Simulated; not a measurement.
# ¹⁹⁷Au nuclear quadrupole resonance in LiAu₄Se₄Cl₄O₁₂

Cell: a computed structure from the Materials Project (it need not be an observed phase), atoms as given.

```
CELL_PARAMETERS angstrom
4.63286 0.00000 0.00000
0.87834 10.14630 0.00000
0.76261 1.33133 10.98569
ATOMIC_POSITIONS crystal
Li 0.25848 0.07635 0.21893
Se 0.74205 0.86081 0.28650
Se 0.17969 0.71413 0.89513
Se 0.79532 0.31089 0.09428
Se 0.29488 0.12775 0.73469
Au 0.01806 0.58891 0.17172
Au 0.95776 0.00118 0.00372
Au 0.01163 0.42111 0.81113
Au 0.03388 0.99385 0.50753
Cl 0.35152 0.49036 0.66311
Cl 0.68364 0.52633 0.32688
Cl 0.31526 0.16644 0.42591
Cl 0.75707 0.81911 0.57549
O 0.61350 0.96134 0.16144
O 0.70507 0.35849 0.94641
O 0.04095 0.77225 0.22291
O 0.04212 0.17151 0.08677
O 0.08095 0.40472 0.11980
O 0.89296 0.82439 0.93449
O 0.31713 0.64547 0.03423
O 0.99179 0.24172 0.74966
O 0.96708 0.97868 0.33042
O 0.92786 0.60228 0.86883
O 0.33060 0.04755 0.87854
O 0.09353 0.00689 0.68363
```

Atom numbers follow the list; atoms alike are taken as one site, whose name carries the number of the first.

Computed with an electronic-structure code: DFT, PBE, plane waves and PAW, scalar-relativistic, 420 eV cutoff, Γ-centred 7×4×3 k-points, Fermi–Dirac smearing 0.05 eV.

¹⁹⁷Au: I = 3/2, Q = 547.0 mb (year-2017 value). Static lattice, zero field.

(1) Predict the zero-field ¹⁹⁷Au lines of each site.

Results:

(1) For I = 3/2 there is one line, ν = (|C_Q|/2)(1 + η²/3)^½.

| site | atoms | V_zz (10²¹ V/m²) | C_Q (MHz) | η | line frequencies (MHz) |
| --- | --- | --- | --- | --- | --- |
| Au6 | 6 | 8.63 | 114 | 0.78 | 62.6 |
| Au7 | 7 | -6.84 | -90.5 | 0.77 | 49.5 |
| Au8 | 8 | -7.97 | -105 | 0.63 | 56.1 |
| Au9 | 9 | -12.30 | -163 | 0.67 | 87.2 |

The largest force is 0.3 eV/Å, so the atoms aren't at the calculated equilibrium and relaxing them would move these values. With no gap above 0.1 eV, as in a metal, the gradients can converge slowly in k. Spin–orbit coupling is left out, which by the program's warning shifts gradients at and beside heavy atoms such as Au by some per cent, and by up to a factor of two.

Cost: the run behind this (25 atoms in its input) took 9.5 min of wall time on 2 threads of Intel Xeon at 2.5 GHz (Skylake/Cascade Lake), with a peak memory of 2.6 GiB. The command was `dft run input.yaml --threads 2 --pin off --max-ram 5120MiB --backend cpu --events-out ev --progress --plain --runs-dir out`. The host was shared with other jobs. The program was a development build.
